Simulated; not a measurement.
The relaxed structure here is a generated cell of ScF3: the first start was made by placing the elements on the sites of a structure type, and the end was not matched to a known phase here, so it may be hypothetical.

A structure of ScF3 relaxed with PBEsol (plane waves to 420 eV, PAW, scalar-relativistic); single points at other levels follow on the same geometry (PAW; HSE06 at 420 eV on a 6×6×6 k-mesh; no spin-orbit coupling). Space group P-3m1 (No. 164).

```
ScF3
1.0
    3.69179     0.00000     0.00000
   -1.84590     3.19719     0.00000
    0.00000     0.00000     4.02455
F Sc
3 1
Direct
  0.00000   0.00000   0.00000
  0.33333   0.66667   0.61258
  0.66667   0.33333   0.38742
  0.00000   0.00000   0.50000
```

| level | gap (eV) | kind | conduction minimum |
|---|---|---|---|
| PBEsol | 5.71 | indirect | Γ |
| HSE06 | … | – | … |

Problem. Complete the blanks.

Solution. 
- HSE06, gap (eV): 8.21
- HSE06, conduction minimum: Γ

HSE06 gaps come from a coarse mesh plus a few chosen points, so they may be too large. No spin polarisation in the result.

It was reached from a disturbed copy of a P6/mmm (No. 191) cell (AFLOW prototype A3B_hP4_191_bc_a (as in Li3N)), against which it lies -0.044 eV/atom.
